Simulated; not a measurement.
Simulated powder pattern, Cu Kα, λ = 1.54184 Å (kinematic, ideal powder, no thermal factors, no anomalous dispersion; the 30 strongest lines at most, above 1 %, up to 2θ = 90°):

| 2θ (°) | d (Å) | I/Imax (%) |
|---|---|---|
| 36.49 | 2.462 | 81 |
| 42.39 | 2.133 | 100 |
| 61.49 | 1.508 | 60 |
| 73.67 | 1.286 | 32 |
| 77.53 | 1.231 | 19 |

The pattern belongs to a structure relaxed with PBEsol (plane waves, PAW).

The compound is ZnO.

Problem. Give the crystal system and the lattice parameters.

Solution. cubic, Fm-3m; a = 4.265 Å.

This is a known high-pressure phase of the composition, computed here at zero pressure and temperature. Symmetry was held in the PBEsol relaxation; phonons on a q-mesh show no instability.

Potentials: the earlier of the program's two PAW sets. The files were generated under PBE; for other functionals the program regenerates the frozen cores, and for LDA and PBEsol the local potential too.
